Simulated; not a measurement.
A distorted cell of LaSe (rock salt):

```
LaSe
1.0
    0.00000     3.09535     2.97154
    3.09535     0.00000     2.97154
    3.09535     3.09535     0.00000
La Se
1 1
Direct
  0.00000   0.00000   0.00000
  0.50000   0.50000   0.50000
```

Method: r2SCAN (plane waves to 500 eV, PAW, scalar-relativistic). k mesh 13×13×13 (Γ-centred), Fermi-Dirac smearing 0.05 eV. The energy includes the smearing's −TS. Compression counts positive. With partly filled bands, the response to shear is sensitive to the k mesh, so small differences along c/a are uncertain. LaSe is run without spin polarisation. LaSe was relaxed with its symmetry unable to fall.

Q: What is the stress tensor (GPa)?

A: 
```
   -2.0      0.0      0.0
    0.0     -2.0      0.0
    0.0      0.0      4.9
```
The pressure, a third of the trace, is 0.3 GPa.

Q: It is the relaxed cell deformed to V/V₀ = 1.000, (c/a)/(c/a)₀ = 0.960, c along z, fractional positions held. What is its energy relative to the relaxed cell?

A: 16 meV/atom.

(A scan under strain: stresses follow from slopes of the energy per volume, elastic moduli from its curvatures.)
